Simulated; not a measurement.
## BeF2 and its competing phases

Computed with an electronic-structure code, DFT PBE, scalar-relativistic, plane waves, PAW. All cells share a 420 eV cutoff and Γ-centred k meshes spaced at most about 0.3 Å⁻¹ (2π included). No spin polarisation.

Formation energies are uncorrected and refer to the elements' standard structures at the same level (F₂ as a molecule).

These are static total energies at zero pressure.

The competitors are the elements and 1 reference phase of this chemical system (from databases or known types: BeF2), relaxed at the same level; other known phases may be missing.

The candidate was reached from: 4-connected net, bridging atoms on its edges, bridges bent.

```cif
data_structure
_symmetry_space_group_name_H-M 'P 1'
_symmetry_Int_Tables_number 1
_cell_length_a 6.4650
_cell_length_b 6.4650
_cell_length_c 6.4650
_cell_angle_alpha 98.057
_cell_angle_beta 98.057
_cell_angle_gamma 136.028
_cell_volume 173.97
loop_
_atom_site_label
_atom_site_type_symbol
_atom_site_fract_x
_atom_site_fract_y
_atom_site_fract_z
_atom_site_occupancy
Be1 Be 0.62268 0.26683 0.00000 1
Be2 Be 0.26683 0.62268 0.00000 1
Be3 Be 0.73317 0.73317 0.35585 1
Be4 Be 0.37732 0.37732 0.64415 1
F1 F 0.35447 0.91968 0.00000 1
F2 F 0.91968 0.35447 0.00000 1
F3 F 0.71359 0.50000 0.21360 1
F4 F 0.50000 0.28641 0.78641 1
F5 F 0.50000 0.71359 0.21360 1
F6 F 0.28641 0.50000 0.78641 1
F7 F 0.64553 0.64553 0.56521 1
F8 F 0.08032 0.08032 0.43479 1
```

Question: Is it stable, and against what?

Answer: Too close to call. Its formation energy is -3.254 eV/atom. The lowest competing phase at this composition is this:

```json
{"phase": "BeF2", "space group": "P3_121 (No. 152)", "source": "Materials Project", "share of atoms": "1.0000", "ΔE_f (eV/atom)": "-3.252"}
```

The candidate lies level with this phase within the noise. The candidate matches no cell in the subsets of the Crystallography Open Database and the Materials Project at hand.
